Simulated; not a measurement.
Input and command of a plane-wave DFT calculation:

```yaml
crystal:
  lattice:
    - [4.5620763875, 0.0, 0.0]
    - [-2.2810381937, 3.9508740456, 0.0]
    - [0.0, 0.0, 4.8147982155]
  atoms:
    - { symbol: Mg, position: [0.0, 0.0, 0.5] }
    - { symbol: Mg, position: [0.3333333333, 0.6666666667, 0.0] }
    - { symbol: Mg, position: [0.6666666667, 0.3333333333, 0.0] }
    - { symbol: Ti, position: [0.0, 0.0, 0.0] }
basis:
  ecutwfc: 420
kpoints:
  mp_grid: { grid: [6, 6, 4] }
hamiltonian:
  xc: pbe
scf:
  occupations: { method: gaussian, width: 0.1 }
  lower_state_search: "off"
output:
  forces: true
  stress: true
  eigenvalues: true
relax:
  adjacent_minimum: "off"
  f_tol: 0.04
  max_steps: 70
  cell: { stress_tol: 0.4 }
```

```bash
dft run input.yaml --threads 1 --pin off --max-ram 2560MiB --backend cpu --events-out ev --progress --plain --runs-dir out
```

Processor: Intel(R) Xeon(R) Platinum 8488C (Sapphire Rapids), 1 thread, on a host shared with other jobs.

Question: How long does it run, and how much memory does it take?

Answer: About 22 s on 1 thread of Intel(R) Xeon(R) Platinum 8488C (Sapphire Rapids), with other jobs on the host, peak memory 0.44 GiB. It solves 26 bands at 21 k points (the mesh reduced by the symmetry that the task leaves, which can be less than the crystal's) with about 2521 plane waves (on the last cell), in 52 SCF iterations over 8 ionic steps.
